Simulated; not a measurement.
Input and command of a plane-wave DFT calculation:

```yaml
crystal:
  lattice:
    - [0.0, 0.0, 7.1584442797]
    - [1.7738039272, -6.7803428745, 3.5792221399]
    - [7.0952157089, 0.0, 3.5792221399]
  atoms:
    - { symbol: Ru, position: [0.9842475687, 0.7640486633, 0.0536831034] }
    - { symbol: Ti, position: [0.4393063687, 0.7934102151, 0.0511983117] }
    - { symbol: Ti, position: [0.2053961301, 0.7911354454, 0.5487142118] }
    - { symbol: Ti, position: [0.693192422, 0.7947975304, 0.5601646398] }
    - { symbol: Ti, position: [0.2949031478, 0.2014932329, 0.4514410476] }
    - { symbol: Ti, position: [0.7994436043, 0.2029512602, 0.4475066246] }
    - { symbol: Ti, position: [0.0429909433, 0.2070841572, 0.9509031964] }
    - { symbol: Si, position: [0.2210998594, 0.1186787802, 0.2067753805] }
    - { symbol: Si, position: [0.690232219, 0.1385885036, 0.2050372239] }
    - { symbol: Si, position: [0.4567488051, 0.1223483273, 0.7365231874] }
    - { symbol: Si, position: [0.9230157626, 0.1452058323, 0.7286815389] }
    - { symbol: Si, position: [0.0323125406, 0.8903054024, 0.2793189654] }
    - { symbol: Si, position: [0.5581938248, 0.8804743509, 0.2647413103] }
    - { symbol: Si, position: [0.2802064269, 0.9002708651, 0.7747493054] }
    - { symbol: Si, position: [0.7941047133, 0.8816515952, 0.7944679455] }
    - { symbol: Si, position: [0.4375696491, 0.500769464, 0.3748645839] }
    - { symbol: Si, position: [0.9402702566, 0.4980673757, 0.3779004997] }
    - { symbol: Si, position: [0.6885080366, 0.4967459068, 0.8745942417] }
    - { symbol: Si, position: [0.2099744144, 0.4755694204, 0.8778019445] }
    - { symbol: Si, position: [0.8099337986, 0.5073457528, 0.1211570333] }
    - { symbol: Si, position: [0.3250372786, 0.4803760471, 0.1250024573] }
    - { symbol: Si, position: [0.0604421302, 0.5050438524, 0.6241730357] }
    - { symbol: Si, position: [0.5652558881, 0.4972759157, 0.6221907373] }
basis:
  ecutwfc: 420
  xc_grid: 2
kpoints:
  mp_grid: { grid: [4, 4, 4], shift: [0.0, 0.0, 0.0] }
hamiltonian:
  xc: pbe
scf:
  occupations: { method: gaussian, width: 0.1 }
output:
  forces: true
neb:
  images: 5
  f_tol: 0.05
  max_iterations: 70
  order_check: false
  final_atoms:
    - { symbol: Ru, position: [0.5157522709, 1.2359513374, -0.0536830605] }
    - { symbol: Ti, position: [0.4570090841, 0.7929158372, 0.049096797] }
    - { symbol: Ti, position: [0.2050968805, 0.7985067672, 0.5485589395] }
    - { symbol: Ti, position: [0.7005564291, 0.7970487326, 0.5524933767] }
    - { symbol: Ti, position: [0.2946038901, 0.2088645335, 0.4512857791] }
    - { symbol: Ti, position: [0.8068076016, 0.205202451, 0.4398353644] }
    - { symbol: Ti, position: [0.0606936393, 0.206589802, 0.9488016791] }
    - { symbol: Si, position: [0.2197935509, 0.0997291329, 0.2252507171] }
    - { symbol: Si, position: [0.7058953013, 0.1183484039, 0.2055320252] }
    - { symbol: Si, position: [0.4676874661, 0.1096946102, 0.7206810172] }
    - { symbol: Si, position: [0.9418061347, 0.1195256762, 0.7352587233] }
    - { symbol: Si, position: [0.0432512289, 0.8776516973, 0.2634767985] }
    - { symbol: Si, position: [0.5769842654, 0.8547941467, 0.2713184653] }
    - { symbol: Si, position: [0.2789001659, 0.8813212638, 0.7932245997] }
    - { symbol: Si, position: [0.8097677925, 0.861411508, 0.7949627683] }
    - { symbol: Si, position: [0.4395578685, 0.4949561395, 0.3758269637] }
    - { symbol: Si, position: [0.9347441214, 0.5027240682, 0.3778092691] }
    - { symbol: Si, position: [0.6900662017, 0.4926542242, 0.8788429668] }
    - { symbol: Si, position: [0.1749626856, 0.5196239787, 0.8749975395] }
    - { symbol: Si, position: [0.8114919436, 0.5032540799, 0.1254057733] }
    - { symbol: Si, position: [0.2900255776, 0.5244305832, 0.1221980671] }
    - { symbol: Si, position: [0.0624303726, 0.4992305266, 0.6251353975] }
    - { symbol: Si, position: [0.5597297389, 0.5019326031, 0.6220995071] }
```

```bash
dft run input.yaml --threads 4 --pin off --max-ram 10240MiB --backend cpu --events-out ev --progress --plain --runs-dir out
```

Processor: Intel(R) Xeon(R) Processor @ 2.50GHz (Skylake/Cascade Lake), 4 threads, on a host shared with other jobs.

Q: How long does it run, and how much memory does it take?

A: About 49 min on 4 threads of Intel(R) Xeon(R) Processor @ 2.50GHz (Skylake/Cascade Lake) (shared host), peak memory 4.9 GiB. It solves 99 bands at 36 k points (the mesh reduced by symmetry) with about 6739 plane waves, in 253 SCF iterations.
